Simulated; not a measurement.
A: hypothetical BeTe (rock salt), a = b = c = 5.370 Å, α = β = γ = 90.00°
B: W (bcc, W type), a = 3.1693 Å, b = 3.1693 Å, c = 3.1693 Å, α = 90.00°, β = 90.00°, γ = 90.00°
C: ZrO$_{2}$ (fluorite), a = b = c = 5.089 Å, α = β = γ = 90.00°
D: AlP (zinc blende), a = b = c = 5.4785 Å, α = β = γ = 90.00°

Scan: energy against volume (even scaling of the relaxed cell, symmetry kept). All come from one method, each on a k mesh of its own. All were relaxed with their symmetry unable to fall. BeTe was placed on the rocksalt prototype; in this space group it isn't among the measured cells at hand, so it is a hypothetical phase, unless it forms under other conditions; the measured ambient cells at hand have space group No. 216. Spin-orbit coupling is left out. This is a high-temperature form of ZrO2. W is run without spin polarisation. ZrO2 is run without spin polarisation.

Question: Rank these by bulk modulus (fitted) (highest first), as r2SCAN (plane waves to 500 eV, PAW, scalar-relativistic) gives it.

Answer: B (319 GPa), C (257 GPa), D (90.5 GPa), A (67.8 GPa)

(Under strain, the slope of the energy per volume gives the stress and its curvature an elastic modulus.)
